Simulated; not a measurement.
An input for a plane-wave PAW code:

```yaml
crystal:
  lattice:
    - [0.0, 3.8715628199, 3.8715628199]
    - [3.8715628199, 0.0, 3.8715628199]
    - [3.8715628199, 3.8715628199, 0.0]
  atoms:
    - { symbol: Cm, position: [0.75, 0.75, 0.75], spin: 7.36 }
    - { symbol: Cm, position: [0.5, 0.5, 0.5], spin: -7.36 }
    - { symbol: Pt, position: [0.125, 0.125, 0.125] }
    - { symbol: Pt, position: [0.625, 0.125, 0.125] }
    - { symbol: Pt, position: [0.125, 0.625, 0.125] }
    - { symbol: Pt, position: [0.125, 0.125, 0.625] }
basis:
  ecutwfc: 420
  ecutrho_ratio: 4
kpoints:
  mp_grid: { grid: [8, 8, 8] }
  band_path:
    path:
      - [[0.0, 0.0, 0.0], [0.5, 0.0, 0.5], [0.625, 0.25, 0.625]]
      - [[0.375, 0.375, 0.75], [0.0, 0.0, 0.0], [0.5, 0.5, 0.5], [0.5, 0.25, 0.75], [0.5, 0.0, 0.5]]
    npoints: 14
hamiltonian:
  xc: pbe
scf:
  occupations: { method: gaussian, width: 0.05 }
  lower_state_search: "off"
  n_extra_bands: 43
output:
  forces: true
  stress: true
  eigenvalues: true
  populations: true
  hubbard: { sites: [{ species: Cm, l: f }] }
  dos: { projected: true, de: 0.02, nscf_kmesh: { grid: [12, 12, 12] } }
  bader: true
  write_density: true
  write_potential: true
  elf: true
  volumetric_format: npy
magnetization:
  spin_polarized: true
checkpoint:
  read: start.run
```

Launched as:
```sh
dft run input.yaml --threads 4 --pin off --max-ram 8192MiB --backend cpu --events-out ev --progress --plain --runs-dir out
```

The folder start.run holds the converged state of an earlier run on the same cell; the run starts from that state's density and uses only the symmetry operations that the state has.

The start was a prototype's sites filled with these elements; the Crystallography Open Database holds the compound in this structure.

Problem. What will the run give?

Solution. Pressure 0.0 GPa, gap on the mesh zero (metallic), site spin moments Cm 6.69, -6.69 μB (PBE, scalar-relativistic).

The output:

```
scf.n_extra_bands = 43 over 54 filled bands (N_el = 108.0): the run solves 97 bands
Pseudopotentials: kind: paw
Pseudopotential: Cm, paw, valence charge 18, recommended cutoff 420 eV (normal), Cm.paw
Pseudopotential: Pt, paw, valence charge 18, recommended cutoff 420 eV (normal), Pt.paw
Crystal: 6 atoms, lattice volume = 116.062 Å³
Basis set: ecut = 420 eV, 2229 PW (Γ), exchange–correlation on 80×80×80 points (8 copies of the dense FFT grid, shifted against one another)
Bands: 97, of which v1, the nominal top of the filled ones, is band 54 counted from 1 (53 counted from 0)
Symmetry: 24 space group operations
Space group: F-43m (ITA 216), of the structure as read, at distance tolerance 4.9e-5 Å
Magnetic group: BNS 227.130 (UNI 1632), of the structure as read, at distance tolerance 4.9e-5 Å
k-points: 29 of 512 (time reversal used)
Initial density: read from a saved state, or passed on in memory by an earlier SCF of this step, an earlier step, the calling program or the single point that the run made first
Starting moments: Σ|m| = 14.72 μB on 2 of 6 sites; this step starts from the density that it was given
Initial wavefunctions: pseudopotential atomic-orbital guess
Functional: x = pbe(κ = 0.804, μ = 0.21951), c = pbe(β = 0.06672)
iter 1 solved again at ethr=1.07e-8 eV; its pass at ethr=3.10e-3 eV (dr2=1.15e-5 eV) is discarded
```

SCF trace (energy estimate counted from the last row):
| iteration | ΔE (eV) | density residual (eV) | M (μB) |
| --- | --- | --- | --- |
| 1 | 1.4e-05 | 3.52e-8 | 0.000 |
| 2 | 0.000 | 9.45e-9 | 0.000 |

```
SCF 1 converged in 2 iterations: F = -82486.814905 eV  dr2 = 9.45e-9
NSCF: frozen V_eff on 86 k-points
NSCF: frozen V_eff on 72 k-points
SCF converged after 2 iterations
Magnetization: 0.0000 μB (54.0000 up, 54.0000 down)
Absolute magnetization: 13.7342 μB (∫|ρ↑−ρ↓|, with the PAW one-centre terms)
Per-site moments (μB) at R_I (Å): [(6.69462, 1.32418), (-6.69462, 1.32418), (0.00000, 1.12926), (0.00000, 1.12926), (0.00000, 1.12926), (0.00000, 1.12926)]
Free energy (F): -82486.814905 eV
E sigma→0 (E₀):  -82486.814060 eV
Entropy (-TS):   -0.001692 eV (-0.282 meV/atom)
Fermi energy:    20.307541 eV
--- Per-component energies (eV) ---
  E_band       = -496.388738
  E_kinetic    = 3267.509088
  E_local      = -9964.452404  (includes V_loc(G=0)·N_el)
  E_nonlocal   = 2362.521488
  E_hartree    = 3776.482504
  E_xc         = -1402.690643
  E_vxc        = -1600.450768  (∫ρ·V_xc dr)
  E_paw        = -65629.990133  (= ΣΔE_a)
  E_vpaw       = -2114.475855  (= ΣTr[D̂ρ^β])
  E_aug_tail   = 0.000757  (compensation charges beyond the density's cutoff)
  E_ewald      = -14896.193871
  E_smearing   = -0.001692  (= −TS)
--- Forces (eV/Å), atoms counted from 1 ---
  atom   1  Cm     0.00000000     0.00000000     0.00000000
  atom   2  Cm     0.00000000     0.00000000     0.00000000
  atom   3  Pt     0.00000025     0.00000025     0.00000025
  atom   4  Pt     0.00000025    -0.00000025    -0.00000025
  atom   5  Pt    -0.00000025     0.00000025    -0.00000025
  atom   6  Pt    -0.00000025    -0.00000025     0.00000025
--- Stress (GPa, compression-positive) ---
        0.000522       0.000000       0.000000
        0.000000       0.000522       0.000000
        0.000000       0.000000       0.000522
  P = ⅓ Tr σ = 0.0005 GPa (0.005 kbar)
--- Löwdin populations: 6 sites ---
  site symbol       q [e]    m [muB]
     0     Cm     18.2101     6.9332
     1     Cm     18.2101    -6.9332
     2     Pt     17.7498     0.0000
     3     Pt     17.7498     0.0000
     4     Pt     17.7498     0.0000
     5     Pt     17.7498     0.0000
--- Bader charges: 6 sites ---
  site symbol  charge [e]  shift [e]    m [muB]
     0     Cm      1.3623     0.0000     6.7823
     1     Cm      1.3623     0.0000    -6.7823
     2     Pt     -0.6812     0.0000     0.0000
     3     Pt     -0.6812     0.0000     0.0000
     4     Pt     -0.6812     0.0000     0.0000
     5     Pt     -0.6812     0.0000     0.0000
  estimated error of the sums over rays = 3.7e-4 e
--- Occupation matrices: 2 shells (Löwdin-built; ε = 2.00e-2, provisional) ---
  Cm0 f_5F up     Tr n = 6.9514  λ = 0.991 0.993 0.993 0.993 0.994 0.994 0.994
  Cm0 f_5F dn     Tr n = 0.2807  λ = 0.034 0.035 0.035 0.035 0.047 0.047 0.047
  Cm1 f_5F up     Tr n = 0.2807  λ = 0.034 0.035 0.035 0.035 0.047 0.047 0.047
  Cm1 f_5F dn     Tr n = 6.9514  λ = 0.991 0.993 0.993 0.993 0.994 0.994 0.994
```

Cost: 3.2 min on 4 threads of Arm Neoverse N1, with other jobs on the host, peak memory 1.4 GiB.

Without a U the 5f levels of Cm lie too near the Fermi level, so their share of the states there, and what hangs on it, is overstated. Scalar-relativistic only: spin–orbit splittings of the heavy atoms' levels are missing. The run wasn't fully tested for a lower electronic state. Site moments are of spin, integrated over atomic spheres.
